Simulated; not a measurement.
## YbTl₃, a known structure type with other elements, at an estimated volume

```xyz
4
Lattice="4.6576 0.0000 0.0000 0.0000 4.6576 0.0000 0.0000 0.0000 4.6576" Properties=species:S:1:pos:R:3 pbc="T T T"
Tl    0.0000    2.3288    2.3288
Tl    2.3288    0.0000    2.3288
Tl    2.3288    2.3288    0.0000
Yb    0.0000    0.0000    0.0000
```

Level: r2SCAN, no spin polarisation; 500 eV; 5×5×5 Γ-centred mesh; fermi-dirac occupations (width 0.0819 eV); the program, fixed geometry.

Q: Is the cell too large or too small?

A: The pressure is 3.8 GPa (compression positive), so with the atoms held at these fractions the cell would first expand.

Q: Is it stable against the elements?

A: -0.28 eV an atom against the elements' usual phases (free molecules for gases, crystals otherwise, with no correction for O₂ or N₂), so it is bound against them; other compounds may still compete. Relaxing would lower it.

Q: What do density and ELF say about some of the short contacts?

A: Tl–Tl at 3.29 Å: least valence density 0.16 e/Å³ and ELF 0.22 there. Tl–Yb at 3.29 Å: least valence density 0.12 e/Å³ and ELF 0.09 there. Both are smooth PAW fields, read partly inside the augmentation spheres.

Q: What happens at the Fermi level?

A: It is a metal, with about 3.8 states/eV a cell as the mean within 0.25 eV of the Fermi level, mostly Yb f (41 %), Tl p (29 %) and Yb d (20 %).

Q: Give the Bader charges.

A: Bader charges in e: Yb +1.33, Tl -0.44. In the mean Yb gives up most and Tl takes most.

Origin: a known structure type with other elements, at an estimated volume, so it need not be a known compound. Caveats: no spin polarisation, so a magnetic state may lie lower; f levels without a U or exact exchange are poorly placed.

Cost: the run behind this (4 atoms in its input) took 29 s of wall time on one thread (processor not recorded). The program was a development build.
